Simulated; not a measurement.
## How far is this BiSe2 from the hull?

These are results of an electronic-structure code, DFT PBE, scalar-relativistic, plane waves, PAW, not measurements. All cells share a 420 eV cutoff and Γ-centred k meshes spaced at most about 0.3 Å⁻¹ (about 0.25 or finer for metals, 2π included). No spin polarisation.

Energies over the elements count from the elements' standard structures at the same level, with no fitted energy shifts.

Temperature and zero-point effects are left out. Weakly bound directions are ill-defined at this level, which has no dispersion term (Bi2Se3 R-3m). These runs have no spin–orbit coupling, which can matter for Bi. In BiSe2 P6/mmm an odd number of electrons in the primitive cell allows no gap without spin; a larger cell or a magnetic state could open one. The reference form of Se is held partly by dispersion forces, which this level lacks.

The competitors are the elements and 7 reference phases of this chemical system (from databases or known types: Bi2Se, Bi2Se3, Bi3Se4, Bi4Se3, Bi8Se9, BiSe, BiSe2), relaxed at the same level; other known phases may be missing.

The candidate was reached from: random cell.

```
Bi Se
1.0
     4.86150    0.00000    0.00000
    -2.43075    4.21018    0.00000
     0.00000    0.00000    3.66787
Bi Se
1 2
Direct
  0.00000 0.00000 0.50000
  0.33333 0.66667 0.00000
  0.66667 0.33333 0.00000
```

The lowest competing mixture at this composition:

```csv
phase,space group,source,share of atoms,ΔE_f (eV/atom)
Se,-,element,0.1667,0.000
Bi2Se3,R-3m (No. 166),Materials Project,0.8333,-0.392
```

Task: What are the hull's energy here, the candidate's formation energy and its margin?

Result: The hull lies at -0.327 eV/atom, the weighted sum of the last column. The candidate has 0.247 eV/atom, which is 0.57 eV/atom above it. The candidate matches no cell in the subsets of the Crystallography Open Database and the Materials Project at hand. A phase this far over the hull is unlikely to be made.
